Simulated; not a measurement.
The relaxed structure here is a generated cell of Si2W: the first start was made by a random draw of sites in a space group, and the end was not matched to a known phase here, so it may be hypothetical. Known forms of Si2W include space group No. 139.

The end point of a relaxation of Si2W. Space group P1 (No. 1). Calculation: r2SCAN (plane waves to 500 eV, PAW, scalar-relativistic).

```cif
data_Si6W3
_chemical_formula_sum 'Si6 W3'
_space_group_name_H-M_alt 'P1'
_space_group_IT_number 1
_space_group_name_Hall 'P 1'
_cell_length_a 4.80118
_cell_length_b 4.93393
_cell_length_c 6.30278
_cell_angle_alpha 93.250
_cell_angle_beta 105.463
_cell_angle_gamma 102.339
loop_
_atom_site_label
_atom_site_type_symbol
_atom_site_symmetry_multiplicity
_atom_site_Wyckoff_symbol
_atom_site_fract_x
_atom_site_fract_y
_atom_site_fract_z
_atom_site_occupancy
Si1 Si 1 a 0.75325 0.53955 0.88316 1
Si2 Si 1 a 0.62001 0.14729 0.55378 1
Si3 Si 1 a 0.37717 0.47926 0.16227 1
Si4 Si 1 a 0.03621 0.87157 0.30443 1
Si5 Si 1 a 0.16542 0.23825 0.64387 1
Si6 Si 1 a 0.43846 0.95177 0.08475 1
W1 W 1 a 0.86926 0.35124 0.27939 1
W2 W 1 a 0.30551 0.76518 0.68789 1
W3 W 1 a 0.92474 0.05693 0.92282 1
```

```yaml
volume_per_atom: 15.51 Å³
band_gap: zero (metallic)
Density of states at the Fermi level: about 0.33 states/eV/atom (0.05 eV Fermi–Dirac broadening, 10×10×8 k-mesh)
shortest_distances: Si–Si 2.38 Å; Si–W 2.46 Å; W–W 2.71 Å
k-mesh: 10×10×8
```

Band energies at high-symmetry points (eV from the Fermi level; labels of this space group; no spin-orbit coupling), from −5 eV up to 3.5 eV:

| point | energies |
|---|---|
| Γ | -4.93 -4.33 -4.16 -3.52 -3.28 -2.96 -2.83 -2.37 -1.92 -1.87 -1.47 -1.05 -0.60 -0.14 0.66 1.42 1.59 2.37 3.01 3.51 |
| X | -4.62 -4.12 -3.85 -3.18 -3.03 -2.53 -2.31 -2.00 -1.97 -1.05 -0.93 -0.25 0.06 0.55 1.61 2.14 2.77 3.05 3.40 3.54 |
| Y | -4.66 -4.24 -3.82 -3.49 -2.84 -2.56 -2.22 -2.00 -1.78 -0.99 -0.88 -0.33 0.72 0.87 1.52 2.02 2.74 3.26 |
| Z | -4.23 -4.21 -3.63 -3.34 -3.13 -2.87 -2.60 -2.25 -2.08 -1.48 -1.30 -0.56 -0.32 0.45 0.58 1.88 2.25 2.43 3.00 3.41 |
| R2 | -4.82 -4.59 -3.85 -3.13 -3.05 -2.78 -2.70 -1.92 -1.73 -0.90 -0.78 -0.62 -0.15 0.71 0.83 1.71 2.24 2.58 3.06 3.36 3.44 |
| T2 | -4.15 -4.10 -3.63 -3.18 -2.47 -2.21 -2.09 -1.55 -1.32 -0.79 -0.70 -0.30 0.75 1.03 1.42 1.49 1.96 3.23 3.37 |
| U2 | -4.91 -3.73 -3.72 -3.48 -2.99 -2.50 -2.35 -2.28 -1.98 -1.72 -1.40 -1.07 -0.08 0.21 0.98 1.46 2.15 2.62 3.17 |
| V2 | -4.66 -4.38 -4.15 -3.55 -3.07 -2.79 -2.68 -2.27 -2.19 -1.65 -1.28 -0.88 0.26 0.98 1.19 1.66 1.81 2.07 2.39 3.01 |

No spin polarisation in the result.

It was reached from a disturbed copy of a Fm-3m (No. 225) cell, against which it lies -1.13 eV/atom.
